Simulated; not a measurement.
## PaH2 (ThH2-type structure)

Level of theory: DFT, PBE, scalar-relativistic, collinear spin; plane waves to 420 eV with PAW datasets, Γ-centred 12×12×12 mesh, 0.05 eV Gaussian smearing. The datasets are the program's generated set soft_2.

```
CELL_PARAMETERS angstrom
-2.01562 2.01562 2.07225
2.01562 -2.01562 2.07225
2.01562 2.01562 -2.07225
ATOMIC_POSITIONS crystal
Pa 0.00000 0.00000 0.00000
H 0.75000 0.25000 0.50000
H 0.25000 0.75000 0.50000
```

The start was a prototype's sites filled with these elements, not a measured cell.

Magnetic state: non-magnetic, site spin moments none.

The cell has space group I4/mmm (read at 0.01 Å). In it the stress is -0.12, -0.12, -0.12, 0.00, 0.00, 0.00 GPa and the largest force component 0.000 eV/Å. Each change below starts from this cell, without further relaxation. Stress is in GPa, positive in compression, in the order xx, yy, zz, yz, xz, xy; energies are counted from the cell above and are free energies with the smearing's entropy, which match forces and stress in a metal.

What happens when atom 3 (H) is moved by 0.08 Å along x?

The energy changes by 13.5 meV per cell, and the force on it along the shift is -0.339 eV/Å (−F/u = 4.23 eV/Å²). Stress: 0.30, -0.21, 0.02, 0.00, -1.88, 0.00.
```tsv
atom	Fx (eV/Å)	Fy	Fz
Pa1	0.318	0.000	-0.042
H2	0.021	0.000	0.001
H3	-0.339	0.000	0.041
```
In a harmonic crystal the energy would rise by −½F·u = ½ × 4.23 × 0.08² eV = 13.6 meV, which matches.

One atom was moved along a Cartesian axis, and these forces appeared. Which atom, and about how far?
| atom | Fx (eV/Å) | Fy | Fz |
| --- | --- | --- | --- |
| Pa1 | 0.483 | 0.000 | 0.095 |
| H2 | -0.515 | 0.000 | -0.093 |
| H3 | 0.032 | 0.000 | -0.002 |

Atom 2 (H) is moved by 0.12 Å along x; the energy changes by 30.5 meV per cell.

What stress follows from an engineering strain of -2 % in xx, atoms carried along?

6.12, 0.69, 1.22, 0.00, 0.00, 0.00 GPa; the energy changes by 12.3 meV per cell.
```tsv
atom	Fx (eV/Å)	Fy	Fz
Pa1	0.000	0.000	0.000
H2	0.000	0.000	-0.089
H3	0.000	0.000	0.089
```
The change of the stress over the strain gives a clamped-atom stiffness of about 312 GPa for this component, a secant value that lies under the elastic constant in tension and over it in compression, by several per cent for each per cent of strain.
In a harmonic crystal the energy would rise by V(½Cε² − σ₀ε), with σ₀ the stress of the unstrained cell, = 12.6 meV, which matches.

What stress follows from an engineering strain of 3 % in xy, atoms carried along?

-0.16, -0.16, -0.03, 0.00, 0.00, -0.41 GPa; the energy changes by 1.4 meV per cell.
The change of the stress over the strain gives a clamped-atom stiffness of about 13.8 GPa for this component.
In a harmonic crystal the energy would rise by V(½Cε² − σ₀ε), with σ₀ the stress of the unstrained cell, = 1.3 meV, close to the run's value; the rest is anharmonic or numerical.

All atoms and the cell are disturbed at random:
```xyz
3
Lattice="-2.0190 1.9813 2.0898 2.0031 -1.9988 2.0914 2.0241 2.0039 -2.1068" Properties=species:S:1:pos:R:3 pbc="T T T"
Pa    0.1459    0.0792   -0.0558
H    -0.1886    1.8935    1.0392
H     2.0510    0.0138    1.0909
```
Give the energy change, the stress and the forces.

371.0 meV per cell; stress 6.59, 4.82, 2.46, 2.69, -6.41, -2.00 GPa.
```
atom  Fx (eV/Å)      Fy      Fz
 Pa1     -1.975  -0.764   0.971
  H2      1.702   0.493  -0.594
  H3      0.273   0.271  -0.377
```

All atoms and the cell are disturbed at random:
```xyz
3
Lattice="-1.9939 2.0189 2.1097 1.9718 -2.0109 2.0805 2.0144 2.0314 -2.1020" Properties=species:S:1:pos:R:3 pbc="T T T"
Pa   -0.0078    0.0035   -0.0058
H    -0.0059    2.0354    1.0627
H     2.0061    0.0005    1.0313
```
Give the energy change, the stress and the forces.

8.2 meV per cell; stress 2.64, -1.85, -0.76, -0.73, 0.19, -0.10 GPa.
```tsv
atom	Fx (eV/Å)	Fy	Fz
Pa1	0.100	-0.040	0.049
H2	-0.038	-0.037	-0.127
H3	-0.063	0.077	0.078
```

Spin–orbit coupling, which matters for such heavy elements, is left out. The run wasn't fully tested for a lower electronic state.

Timing: 7 timed runs behind this (inputs of 3 atoms) took 13 to 76 s of wall time each (median 31 s), on 2 threads of Arm Neoverse V2. Launch command: `dft run input.yaml --threads 2 --pin off --max-ram 3072MiB --backend cpu --events-out ev --progress --plain --runs-dir out`. The hosts were shared, and the program was a development build.
